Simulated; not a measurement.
NbNOF:
```yaml
crystal:
  lattice:
    - [3.86892, 0.00000, 0.00000]
    - [0.00000, 4.02162, 0.00000]
    - [0.00000, 0.00000, 4.10648]
  atoms:
    - { symbol: Nb, position: [0.00000, 0.00000, 0.00000] }
    - { symbol: N, position: [0.00000, 0.50000, 0.00000] }
    - { symbol: O, position: [0.50000, 0.00000, 0.00000] }
    - { symbol: F, position: [0.00000, 0.00000, 0.50000] }
```
The run is spin-polarised; directions of the spins, atom by atom: 0 ↓ 0 0.

Relaxed with r²SCAN. Special points in fractions of this cell's reciprocal vectors: Γ (0.000, 0.000, 0.000); X (0.500, 0.000, 0.000); S (0.500, 0.500, 0.000); Y (0.000, 0.500, 0.000); Z (0.000, 0.000, 0.500); U (0.500, 0.000, 0.500); R (0.500, 0.500, 0.500); T (0.000, 0.500, 0.500).

Q: List the band energies nearest the Fermi level at these points for DFT-r²SCAN with PAW potentials.

A: In eV from the Fermi level; about four levels below and three above (degenerate sets whole), none deeper than 8.9 eV; points with the same levels are listed once.

```csv
k,below,above
Γ ↑,-5.02 -2.31 -2.28 -2.14,0.35 0.57 1.20
X ↑,-5.17 -4.98 -3.80 -3.56,0.31 0.34 0.88
S ↑,-4.60 -4.45 -3.75 -1.93,1.85 4.25 5.10
Y ↑,-2.21 -2.15 -2.02 -1.14,1.36 4.09 5.09
Z ↑,-2.76 -2.35 -2.18 -0.21,0.53 1.38 1.97
U ↑,-5.42 -3.52 -2.59 -0.24,0.24 1.01 2.41
R ↑,-4.52 -4.35 -2.57 -0.89,1.90 4.75 5.28
T ↑,-2.27 -2.13 -1.08 -0.98,2.48 5.24 5.98
Γ ↓,-2.53 -1.33 -0.59 -0.40,1.44 1.48 1.57
X ↓,-3.91 -2.15 -0.63 -0.61,1.55 4.21 4.23 4.23
S ↓,-4.98 -3.87 -2.38 -0.65,4.25 4.79 5.16
Y ↓,-2.92 -2.47 -2.45 -2.39,1.49 4.19 4.41
Z ↓,-2.73 -1.32 -1.03 -0.45,1.61 2.56 2.62
U ↓,-2.72 -2.12 -1.10 -0.70,2.68 4.25 4.77
R ↓,-4.89 -2.70 -1.40 -0.64,4.79 5.13 5.60
T ↓,-2.91 -2.77 -2.45 -1.48,2.60 4.42 5.10
```

Space group Pmmm. The start of the workflow was typed in or built on a structure type; neither database checked (COD, Materials Project) lists it. Its standing as an ambient phase is unchecked. Symmetry was held in the r²SCAN relaxation; its stability against distortions is not shown here. Magnetic state: N moments all parallel (−1.01 μB, with small induced moments of +0.22 on Nb and −0.22 on O, shown as 0 above), chosen from 3 collinear starts compared on coarse meshes (ties went to the first, and starts can fall back to one state), not a proven ground state. Other orbital occupations within this spin state were not tried. No Hubbard U is applied. Point labels follow the cell of the run. Scalar-relativistic: spin–orbit coupling is off unless named, which matters more the heavier the elements.

Potentials: the earlier of the program's two PAW sets. The files were generated under PBE; for other functionals the program regenerates the frozen cores, and for LDA and PBEsol the local potential too.
